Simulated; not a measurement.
SiRu:
```yaml
crystal:
  lattice:
    - [2.90945, 0.00000, 0.00000]
    - [0.00000, 2.90945, 0.00000]
    - [0.00000, 0.00000, 2.90945]
  atoms:
    - { symbol: Si, position: [0.50000, 0.50000, 0.50000] }
    - { symbol: Ru, position: [0.00000, 0.00000, 0.00000] }
```

Relaxed with PBEsol. Special points in fractions of this cell's reciprocal vectors: Γ (0.000, 0.000, 0.000); X (0.000, 0.500, 0.000); M (0.500, 0.500, 0.000); R (0.500, 0.500, 0.500).

Task: List the band energies nearest the Fermi level at these points for PBEsol in a plane-wave PAW code.

Result: In eV from the Fermi level; about four levels below and three above (degenerate sets whole), none deeper than 8.9 eV; points with the same levels are listed once.

```json
[
 {"k": "Γ", "below": "-5.29 -5.29 -0.97 -0.97 -0.97", "above": "2.58 2.58 2.58"},
 {"k": "X", "below": "-4.30 -3.44 -3.44 -0.63", "above": "1.13 5.31 8.91 8.91"},
 {"k": "M", "below": "-4.36 -4.36 -2.59 -2.59", "above": "0.62 3.32 4.40"},
 {"k": "R", "below": "-7.26 -7.26 -7.26 -3.24", "above": "0.73 0.73 2.70 2.70 2.70"}
]
```

Space group Pm-3m (CsCl type). The workflow started from a Materials Project entry (that database holds measured and hypothetical structures alike); the Crystallography Open Database copy checked does not list it. Whether it is the stable phase at ambient conditions was not checked. The cell was relaxed with PBEsol under the symmetry of its start; whether a distortion lowers the energy is not shown. No spin polarisation was allowed. Scalar-relativistic: spin–orbit coupling is off unless named, which matters more the heavier the elements.

Potentials: the later of the program's two PAW sets.
